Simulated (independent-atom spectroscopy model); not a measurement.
# Angle-resolved photoemission from 0.57 nm TiSi₂ on SiC

Calculated: angle-resolved photoelectron peak ratio of a uniform film on a substrate, with effective attenuation lengths from TPP-2M inelastic mean free paths (nominal band gaps) corrected for elastic scattering by the single-scattering albedo, Dirac-Hartree-Slater cross sections, magic-angle geometry in the dipole approximation. Angles are from the surface normal. Film TiSi₂ (3.74 g/cm³) on SiC (3.21 g/cm³), photon energy 1486.7 eV, peaks Ti 2p3/2 (film) and C 1s (substrate).

Attenuation lengths: 1.90 nm for the film peak in the film, 2.16 nm for the substrate peak in the film and 2.32 nm in the substrate.

The ratio is R = R∞·[1 − exp(−d/(L_f cos θ))]/exp(−d/(L_s cos θ)), with L_f and L_s the first two lengths and R∞ = 1.886 the ratio of the bulk signals, which holds the third.

```csv
emission angle (°),film/substrate ratio
0,0.637
10,0.648
20,0.683
30,0.750
40,0.863
45,0.948
50,1.06
55,1.22
```
